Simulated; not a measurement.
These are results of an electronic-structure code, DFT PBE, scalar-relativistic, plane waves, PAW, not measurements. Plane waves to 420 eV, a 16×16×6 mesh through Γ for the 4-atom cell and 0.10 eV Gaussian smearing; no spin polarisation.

Formation energies are uncorrected and count from the elements' standard states at the same level.

Problem. Suggest a trial structure for a tetragonal metal that holds Pt and 1 more element, with a formation energy near −0.33 eV/atom and a density near 5.65 g/cm³, in a cell of 4 atoms. Its symmetry should be P4/mmm (No. 123).

Solution. Li₃Pt, space group P4/mmm (No. 123). Li on a site of symmetry 4mm has 4 Pt at 2.57 Å and 9 Li at 2.92–3.06 Å; around Li on a site of symmetry 4/mmm lie 12 Li at 2.92–3.01 Å; Pt has 8 Li at 2.57 Å and 4 Pt at 2.92 Å.

```cif
data_structure
_symmetry_space_group_name_H-M 'P 1'
_symmetry_Int_Tables_number 1
_cell_length_a 2.9166
_cell_length_b 2.9166
_cell_length_c 7.4533
_cell_angle_alpha 90.000
_cell_angle_beta 90.000
_cell_angle_gamma 90.000
_cell_volume 63.40
loop_
_atom_site_label
_atom_site_type_symbol
_atom_site_fract_x
_atom_site_fract_y
_atom_site_fract_z
_atom_site_occupancy
Li1 Li 0.50000 0.50000 0.79467 1
Li2 Li 0.00000 0.00000 0.50000 1
Li3 Li 0.50000 0.50000 0.20533 1
Pt1 Pt 0.00000 0.00000 0.00000 1
```

* Volume per atom: 15.85 Å³
* Density: 5.65 g/cm³
* Energy over the elements: −0.33 eV/atom
* Gap on the 16×16×6 mesh of the 4-atom cell: 0 eV (a metal)

It was reached by relaxing an invented guess, and it needn't be the stable form of this composition. The answer needn't be unique; the calculation gave this one.

Spin–orbit coupling, which can matter for Pt, is left out. A structure relaxed within its symmetry needn't be a true minimum.

Wall-clock times with 4 atoms in the input, where recorded: PBE single point, 1.8 s; PBE cell relaxation, 23 s. They ran on one thread of Arm Neoverse V2. Launch command: `dft run input.yaml --threads 1 --pin off --max-ram 3072MiB --backend cpu --events-out ev --progress --plain --runs-dir out`. Each time covers all that its run computed. The hosts were shared, so the times are rough. The program was a development build.
